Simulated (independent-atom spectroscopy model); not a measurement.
## Electron backscattering and penetration of In₂CuSe₃I

Material: In₂CuSe₃I, density 5.084 g/cm³ (from a DFT-relaxed cell). Monte Carlo simulation with 6000 electron tracks, free-atom Dirac elastic cross sections and the Joy-Luo stopping power; no straggling, secondaries or channelling.

Input settings:

```yaml
task: "sem"
elements: ["In", "Cu", "Se", "I"]
counts: [2, 1, 3, 1]
density: 5.084   # g/cm^3
beam_energy: [3, 7, 15]   # keV
tilt: 45   # deg
```

Beam tilt 45° from the normal.

| beam (keV) | backscatter coefficient | mean exit energy / beam energy | depth holding 99 % of tracks (nm) | median deposition depth (nm) | radius holding 90 % of exits (nm) |
| --- | --- | --- | --- | --- | --- |
| 3 | 0.45 | 0.73 | 94 | 24 | 54 |
| 7 | 0.45 | 0.75 | 330 | 90 | 190 |
| 15 | 0.47 | 0.77 | 1100 | 310 | 620 |

Run: 0.53 s of CPU time on 1 thread of Intel(R) Xeon(R) Processor @ 2.60GHz (shared host), peak memory 0.87 GiB.
